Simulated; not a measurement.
Consider the following.

WSe2:
Space group P6₃/mmc (No. 194); a = 3.250 Å, b = 3.250 Å, c = 12.819 Å, α = 90.00°, β = 90.00°, γ = 120.00°

```csv
atom,site,symmetry,x,y,z
W,2c,-6m2,0.3333,0.6667,0.2500
Se,4f,3m.,0.6667,0.3333,0.1200
```

This is the LDA-relaxed structure.

Task: All from LDA (plane waves, PAW), unless another level is named. Estimate the electronic dielectric constant ε∞ (DFPT).

Result: 15.3 (xx = yy), 8.06 (zz).

Task: Give the Born charges (a third of the trace).

Result: W -1.20, Se +0.60 e.

Space group P6_3/mmc. The LDA relaxation kept the symmetry of its start; phonons on a q-mesh show no instability. No spin polarisation was allowed. A crystal of weakly bound layers computed without a dispersion correction: the cell and the soft elastic constants depend strongly on that. Spin–orbit coupling is left out wherever it is not named.

Potentials: the earlier of the program's two PAW sets. The files were generated under PBE; for other functionals the program regenerates the frozen cores, and for LDA and PBEsol the local potential too.
